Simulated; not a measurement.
**Formation energy of AcSb3 (AuCu3-type structure)**

Level of theory: DFT, PBE, scalar-relativistic, no spin polarisation; plane waves to 600 eV with PAW datasets, Γ-centred 8×8×8 mesh, 0.05 eV Gaussian smearing; PAW files: the program's generated set soft_2.

The start was a prototype's sites filled with these elements, not a measured cell.

It takes space group Pm-3m (No. 221, cubic). The conventional cell has a = 4.938 Å, b = 4.938 Å, c = 4.938 Å, α = 90.00°, β = 90.00°, γ = 90.00°. Ac (site symmetry m-3m) has 12 Sb at 3.49 Å as nearest neighbours. Sb (site symmetry 4/mmm) has 4 Ac at 3.49 Å and 8 Sb at 3.49 Å as nearest neighbours. (Shells end 15 % past the nearest neighbour.)

The elements were computed in their standard states with the same datasets, cutoff and functional (metals past bismuth relaxed, though not below 94.5 % of their measured volumes, the rest of the way estimated from pressure and bulk modulus). Absolute energies hang on the potentials; compare differences alone.

Energy of the relaxed cell (4 atoms, smearing extrapolated to zero): -35490.349 eV. Elements, in eV/atom: Ac -16034.583, Sb -6484.491.

Q: What is the formation energy?

A: [-35490.349 − (1 × -16034.583 + 3 × -6484.491)] / 4 = -0.57 eV/atom, or -55 kJ per mole of atoms.

The value is for 0 K, without zero-point energy. A negative value shows stability against the elements alone, not against other compounds or structures.

A formal count (Ac³⁺, Sb³⁻) falls 6 electrons a formula unit short of closing the anions' shells, so the anion bands keep holes, which fits the metal found.

These numbers lack spin–orbit coupling.

Run times: 8 of the runs behind this (PBE single point; inputs of 4 atoms) took 15 to 69 s of wall time each (median 18 s), on 2 threads (processor not recorded). The program was a development build.
